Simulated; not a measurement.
**Cm2Te in the antifluorite structure**

The computed numbers are results of PBEsol, scalar-relativistic (collinear spin) in a plane-wave PAW code at 420 eV, 8×8×8 k-mesh, Gaussian smearing of 0.05 eV. The datasets are the program's generated set soft_2.

```yaml
crystal:
  lattice:
    - [0.00000, 3.61321, 3.61321]
    - [3.61321, 0.00000, 3.61321]
    - [3.61321, 3.61321, 0.00000]
  atoms:
    - { symbol: Cm, position: [0.25000, 0.25000, 0.25000] }
    - { symbol: Cm, position: [0.75000, 0.75000, 0.75000] }
    - { symbol: Te, position: [0.00000, 0.00000, 0.00000] }
```

The cell came from substitution into a structure type; whether the compound takes it is for experiment to say.

Magnetic state: ferromagnetic, site spin moments Cm 7.03 μB.

Cell and atoms are those of this level's equilibrium.

Path: Γ–X–U | K–Γ–L–W–X, with Γ = (0.000, 0.000, 0.000), X = (0.500, 0.000, 0.500), U = (0.625, 0.250, 0.625), K = (0.375, 0.375, 0.750), L = (0.500, 0.500, 0.500), W = (0.500, 0.250, 0.750) in reciprocal vectors of the calculation's cell.

Is it a metal or an insulator, and if it has a gap, where are the band edges on this path?

A metal: bands cross the Fermi level.

Levels between -4 and 4 eV from the Fermi level at the path's named points:
| point | spin | below E_F (eV) | above E_F (eV) |
| --- | --- | --- | --- |
| Γ | up | -3.53 -3.37 -3.37 -3.37 -3.36 -3.36 -3.36 -3.17 -3.17 -3.17 -3.17 -3.12 -3.12 -3.12 -1.69 -1.69 -1.63 | 3.79 3.79 3.79 3.85 3.85 3.85 |
| Γ | down | -1.50 -0.07 -0.07 | 0.42 0.42 0.42 0.48 0.48 0.48 0.57 0.57 0.57 0.58 0.73 0.73 0.73 0.97 |
| X | up | -3.53 -3.48 -3.35 -3.35 -3.33 -3.33 -3.24 -3.22 -3.13 -3.11 -3.11 -3.09 -2.89 -2.89 -1.83 -1.52 -0.88 | 1.79 1.79 2.07 2.07 3.51 |
| X | down | -3.38 -3.38 -0.75 -0.36 | 0.07 0.34 0.36 0.40 0.40 0.46 0.46 0.59 0.62 0.62 0.79 0.81 0.81 0.84 0.99 3.12 3.12 3.37 3.37 |
| U and K | up | -3.49 -3.47 -3.46 -3.35 -3.34 -3.32 -3.28 -3.22 -3.18 -3.15 -3.12 -3.08 -3.05 -2.95 -1.41 -0.94 -0.37 | 1.18 1.29 2.03 2.08 3.37 |
| U and K | down | -3.93 -3.54 -0.71 | 0.10 0.12 0.31 0.38 0.41 0.42 0.45 0.48 0.60 0.60 0.70 0.71 0.73 0.75 0.80 1.57 2.54 2.67 3.46 3.47 |
| L | up | -3.46 -3.38 -3.38 -3.34 -3.34 -3.33 -3.33 -3.33 -3.28 -3.26 -3.21 -3.19 -2.96 -2.96 -0.21 | 0.08 0.08 0.30 1.35 1.35 1.40 1.40 3.49 |
| L | down | -3.89 -3.89 -0.18 -0.01 | 0.09 0.09 0.42 0.42 0.45 0.45 0.46 0.48 0.56 0.60 0.68 0.68 1.61 1.66 1.75 1.75 2.93 2.93 3.33 3.33 |
| W | up | -3.49 -3.44 -3.43 -3.43 -3.41 -3.25 -3.24 -3.24 -3.22 -3.11 -3.10 -3.09 -3.09 -2.89 -1.35 -0.64 -0.64 | 1.23 1.23 1.49 2.51 3.31 |
| W | down | -3.42 -0.65 | 0.08 0.23 0.23 0.38 0.40 0.44 0.44 0.53 0.58 0.65 0.65 0.65 0.81 0.82 1.01 1.01 2.78 2.78 2.85 3.91 |

Without a U the 5f levels of Cm lie too near the Fermi level, so their share of the states there, and what hangs on it, is overstated. Scalar-relativistic only: spin–orbit splittings of the heavy atoms' levels are missing. The run wasn't fully tested for a lower electronic state. Site moments are of spin, integrated over atomic spheres. No antiparallel order was tried.

Timing: the run behind this (3 atoms in its input, 2 SCF iterations) took 22 s of wall time on 4 threads (processor not recorded). The program was a development build.
